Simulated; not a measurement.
TaGeN4Si:
```
CELL_PARAMETERS angstrom
      2.99656     0.00000     0.00000
     -1.49828     2.59509     0.00000
      0.00000     0.00000    41.00000
ATOMIC_POSITIONS crystal
  N  0.66667 0.33333 0.41313
  Si 0.00000 0.00000 0.42441
  N  0.00000 0.00000 0.46684
  Ta 0.33333 0.66667 0.49709
  N  0.00000 0.00000 0.52712
  Ge 0.00000 0.00000 0.57228
  N  0.66667 0.33333 0.58687
```
The run is spin-polarised; directions of the spins, atom by atom: 0 0 0 ↑ 0 0 0.
The layer is periodic in x and y and isolated along z.

Relaxed with r²SCAN+D4. Special points in fractions of this cell's reciprocal vectors: Γ (0.000, 0.000, 0.000); M (0.500, 0.000, 0.000); K (0.333, 0.333, 0.000).

### Question
List the band energies nearest the Fermi level at these points for r²SCAN+D4 (plane waves, PAW).

### Answer
In eV from the Fermi level; about four levels below and three above (degenerate sets whole), none deeper than 8.9 eV; … stands for higher levels left out; points with the same levels are listed once.

```json
[
 {"k": "Γ ↑", "below": "-3.44 -3.44 -2.76 -2.76 -2.45", "above": "0.39 2.50 3.48"},
 {"k": "M ↑", "below": "-3.19 -2.44 -2.25 -1.08", "above": "2.63 3.15 4.55"},
 {"k": "K ↑", "below": "-3.27 -2.96 -2.58 -0.18", "above": "2.41 5.05 …"},
 {"k": "Γ ↓", "below": "-3.40 -3.40 -2.67 -2.67 -2.40", "above": "1.20 2.74 3.59"},
 {"k": "M ↓", "below": "-4.16 -3.03 -2.38 -2.20", "above": "0.01 2.68 3.24"},
 {"k": "K ↓", "below": "-4.70 -3.18 -2.91 -2.39", "above": "0.95 3.29 …"}
]
```

Space group P3m1 (Janus MA2Z4-type). The layer was typed in or built on a layer type; whether it exists free-standing was not checked. Symmetry was held in the r²SCAN+D4 relaxation; its stability against distortions is not shown here. Spin order of the final state: ferromagnetic, the only order run, not a proven ground state. The cell computed holds one magnetic atom, so no antiferromagnetic order was within reach. Other orbital occupations within this spin state were not tried. No Hubbard U is applied. Scalar-relativistic: spin–orbit coupling is off unless named, which matters more the heavier the elements.

Potentials: the later of the program's two PAW sets.
